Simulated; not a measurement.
Varying the input for Y₃Sn

The reference input for the program (plane-wave DFT with PAW):

```yaml
crystal:
  lattice:
    - [0.0, 3.846059, 3.846059]
    - [3.846059, 0.0, 3.846059]
    - [3.846059, 3.846059, 0.0]
  atoms:
    - { symbol: "Y", position: [0.0, 0.0, 0.0] }
    - { symbol: "Y", position: [0.25, 0.25, 0.25] }
    - { symbol: "Y", position: [0.75, 0.75, 0.75] }
    - { symbol: Sn, position: [0.5, 0.5, 0.5] }
basis:
  ecutwfc: 420
kpoints:
  mp_grid: { grid: [4, 4, 4] }
hamiltonian:
  xc: pbe
scf:
  occupations: { method: gaussian, width: 0.1 }
output:
  forces: true
  stress: true
  eigenvalues: true
```

Command:

```bash
dft run input.yaml --threads 1 --pin off --max-ram 1331MiB --backend cpu --events-out ev --progress --plain --runs-dir out
```

The run converges in 6 SCF iterations on 8 irreducible k-points: pressure -0.21 GPa, no gap.

Settings here are deliberately varied, not converged. Each trial's input is given as a difference from the reference's; energies are extrapolated to zero smearing where there is one, and pressure is positive in compression.

Trial 1:

```diff
 basis:
-  ecutwfc: 420
+  ecutwfc: "24 Ha"
 kpoints:
-  mp_grid: { grid: [4, 4, 4] }
+  mp_grid: { grid: [1, 1, 1] }
 hamiltonian:
-  xc: pbe
+  xc: r2scan
 scf:
+  max_iter: 100
```

The run converges in 8 SCF iterations on 1 irreducible k-point: pressure -11.30 GPa, no gap.

Trial 2:

```diff
 basis:
-  ecutwfc: 420
+  ecutwfc: "14 Ha"
 kpoints:
-  mp_grid: { grid: [4, 4, 4] }
+  mp_grid: { grid: [2, 2, 2], shift: [0.2, 0.15, 0.59] }
 hamiltonian:
+  hubbard: { sites: [{ species: "Y", l: d, u_eff: 9.4 }] }
 scf:
-  occupations: { method: gaussian, width: 0.1 }
+  occupations: { method: fermi_dirac, width: 0.07 }
+  max_iter: 40
+magnetization:
+  spin_polarized: true
+  initial_magnetization: 1.0
```

It warns that the cutoff lies under the recommended one, 420 eV for these potentials; that the mesh lowers the symmetry. The run stops unconverged after 40 SCF iterations:

```text
Error: did not converge after 40 iterations: onsite_residual = 6.70e-4 (threshold 1.00e-7), under the density mixer `msr1`, which `scf.mixing.algorithm: auto` chose by the deck's other keys (type `scf.mixing.algorithm: msr1` to keep it); raise `scf.max_iter`, which need not help a stalled SCF …
```

Trial 3:

```diff
 hamiltonian:
+  hubbard: { sites: [{ species: "Y", l: d, u: 4.6, j: 0.83 }] }
```

The run converges in 9 SCF iterations on 8 irreducible k-points: pressure 5.71 GPa, no gap. It warns that the count of filled bands differs between k-points. Under a U the state reached may not be the lowest.

Trial 4:

```diff
 hamiltonian:
+  hubbard: { sites: [{ species: "Y", l: d, u_eff: 3.4 }] }
 scf:
-  occupations: { method: gaussian, width: 0.1 }
+  occupations: { method: gaussian, width: 0.0039 }
```

The run converges in 8 SCF iterations on 8 irreducible k-points: pressure 5.06 GPa, no gap. It warns that the count of filled bands differs between k-points.

Cost: 5 timed runs behind this (inputs of 4 atoms; 1 unconverged or failed) lasted 3.8 to 24 s of wall time each (median 6.3 s), on one thread (processor not recorded). Among them: PBE single point, 3.8 s; PBE+U single point (2 runs), 6.3 s each; r2SCAN single point, 6.9 s. Each time covers all that its run computed. The program was a development build.
